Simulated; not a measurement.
The elements of this relaxed trial crystal are hidden behind letters.

```
lattice vectors (Å)
   4.4748    0.0000    0.0000
  -2.2374    3.8753    0.0000
   0.0000    0.0000   14.4374
fractional positions
X 0.6667 0.3333 0.1497
X 0.3333 0.6667 0.5860
X 0.3333 0.6667 0.8694
Z 0.0000 0.0000 0.3764
Q 0.0000 0.0000 0.0190
Q 0.3333 0.6667 0.3308
Q 0.6667 0.3333 0.7144
```

The calculation used DFT PBE+D3(BJ), scalar-relativistic, plane waves, PAW. Cutoff 420 eV, Γ-centred 12×12×4 mesh (7-atom cell), Gaussian smearing of 0.10 eV, no spin polarisation.

| Property | Result |
| --- | --- |
| Space group | P3m1 (No. 156) |
| Conventional cell | a = 4.475 Å, c = 14.437 Å |
| Volume per atom | 35.77 Å³ |
| Density | 3.15 g/cm³ |
| Formation energy | −0.44 eV/atom |
| Gap on the 12×12×4 mesh of the 7-atom cell | 0 eV (a metal) |

Energies are uncorrected and count from the elements' standard states at the same level.

**Question.** X is an s-block element of period 5, Z is a p-block element of period 5 and Q is a p-block element of period 3. Which elements are they?

**Answer.** X = Rb, Z = Sb, Q = S, so the formula is Rb3SbS3. Density times volume gives a mean mass of 3.15 × 35.77/1.6605 = 67.9 u per atom, and this set has 67.8 u. Rb on its first site has 3 S at 3.20 Å and 3 S at 3.68 Å; Sb has 3 S at 2.67 Å; S on its first site has 6 Rb at 3.20–3.37 Å; 4 more sites not described. Other sets within the hints have nearly the same mass, so mass alone doesn't settle it; this one was computed.

Spin–orbit coupling, which can matter for Sb, is left out. The cell is a metal run without spin; a magnetic state may lie lower. Symmetry constrained the relaxation, so the result can be a saddle point.

Wall-clock times with 7 atoms in the input, where recorded: PBE+D3(BJ) single point, 12 s; PBE+D3(BJ) cell relaxation (2 runs), 2.7 to 6.8 min each. They ran on one thread of Arm Neoverse V2. Launch command: `dft run input.yaml --threads 1 --pin off --max-ram 2560MiB --backend cpu --events-out ev --progress --plain --runs-dir out`. The times give a sense of scale, and aren't a controlled comparison. The hosts were shared, and the program was a development build.
